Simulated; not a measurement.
**Formation energy of AlB2-type AcZn2**

Computed with an electronic-structure code (plane waves, PAW, 600 eV cutoff): PBE, scalar-relativistic, no spin polarisation, Γ-centred 10×10×8 mesh, 0.05 eV Gaussian smearing; PAW files: the program's generated set soft_2.

The start was a prototype's sites filled with these elements, not a measured cell.

Symmetry: P6/mmm, No. 191, hexagonal system. The conventional cell has a = 4.714 Å, b = 4.714 Å, c = 3.947 Å, α = 90.00°, β = 90.00°, γ = 120.00°. Ac (site symmetry 6/mmm) is surrounded by 12 Zn at 3.36 Å. Zn (site symmetry -6m2) is surrounded by 3 Zn at 2.72 Å. (Shells end 15 % past the nearest neighbour.)

The elements were computed in their standard states with the same datasets, cutoff and functional (metals past bismuth relaxed, though not below 94.5 % of their measured volumes, the rest of the way estimated from pressure and bulk modulus). Absolute energies hang on the potentials; compare differences alone.

Energy of the relaxed cell (3 atoms, smearing extrapolated to zero): -22673.547 eV. Elements, in eV/atom: Ac -16034.583, Zn -3319.035.

Task: What is the formation energy?

Result: [-22673.547 − (1 × -16034.583 + 2 × -3319.035)] / 3 = -0.30 eV/atom, or -29 kJ per mole of atoms.

The value is for 0 K, without zero-point energy. A negative value shows stability against the elements alone, not against other compounds or structures.

With 45 valence electrons in the calculation's cell and no magnetic order, the bands, two electrons each, can't all be full or empty: band theory demands a metal.

Scalar-relativistic only: spin–orbit splittings of the heavy atoms' levels are missing.

Wall times with 3 atoms in the input, where recorded: PBE fixed-volume relaxation (7 runs), 60 to 88 s each; PBE single point, 97 s. They ran on 2 threads (processor not recorded). Launch command: `dft run input.yaml --threads 2 --pin off --max-ram 2662MiB --backend cpu --events-out ev --progress --plain --runs-dir out`. The times give a sense of scale, and aren't a controlled comparison. The program was a development build.
